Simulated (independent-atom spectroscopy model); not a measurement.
Simulated survey. Each area is atoms × Dirac-Hartree-Slater cross section × dipole angular factor (unpolarised light) × TPP-2M mean free path, with flat transmission and tabulated elemental binding energies, so there are no chemical shifts. The TPP-2M gap parameter is set to 0, which shortens the paths if the solid is an insulator. At this photon energy non-dipole terms are ignored and TPP-2M is extrapolated. Listed are full shells bound by more than 14 eV, with kinetic energy above 150 eV and area above 1 % of the strongest (a doublet is listed only if both partners pass the cuts on binding and kinetic energy, and then whole if its stronger partner passes 1 %); Auger lines and the 2s levels of N, O and F are left out, and shallow levels are bands in real solids. Conditions: photon energy 2984.3 eV, 54.7° between source and analyser; density 10.627 g/cm³.

Q: Which composition gives this spectrum?

```tsv
binding energy (eV)	relative intensity
57.2	5.0
74.2	2.5
83.9	14.0
87.6	11.2
88.6	1.5
107.2	2.3
335.1	38.7
353.2	27.7
546.3	25.3
642.7	11.3
762.1	8.7
1303.0	18.2
2206.0	100.0
2291.0	65.6
```

In this model the signal per atom, relative to the largest, is 1.00 for the peak at 2206.0, 0.182 for the peak at 1303.0.

A. Mg₃Au₁₃
B. MgAu₅
C. MgAu
D. MgAu₂

A: C. Assignments: 57.2 Au 5p3/2, 74.2 Au 5p1/2, 83.9 Au 4f7/2, 87.6 Au 4f5/2, 88.6 Mg 2s, 107.2 Au 5s, 335.1 Au 4d5/2, 353.2 Au 4d3/2, 546.3 Au 4p3/2, 642.7 Au 4p1/2, 762.1 Au 4s, 1303.0 Mg 1s, 2206.0 Au 3d5/2, 2291.0 Au 3d3/2. Intensity over signal per atom gives Au 100.0/1.00 ≈ 100, Mg 18.2/0.182 ≈ 100, in the ratio 1 : 1.
